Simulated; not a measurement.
A starting guess for Rb:

```xyz
1
Lattice="-2.7950 2.7950 2.7950 2.7950 -2.7950 2.7950 2.7950 2.7950 -2.7950" Properties=species:S:1:pos:R:3 pbc="T T T"
Rb     0.0000     0.0000     0.0000
```

What pressure does DFT-PBE with PAW potentials find here?

0.1 GPa.

Cell and atoms are relaxed under the start's symmetry. What changes?

The volume grows by 4.4 % and the energy changes by -2 meV/atom; space group Im-3m. Structure at the end of this first relaxation, on a coarse k-mesh:
```xyz
1
Lattice="-2.8355 2.8355 2.8355 2.8355 -2.8355 2.8355 2.8355 2.8355 -2.8355" Properties=species:S:1:pos:R:3 pbc="T T T"
Rb     0.0000     0.0000     0.0000
```

The PBE relaxation kept the symmetry of its start.

Potentials: the earlier of the program's two PAW sets.
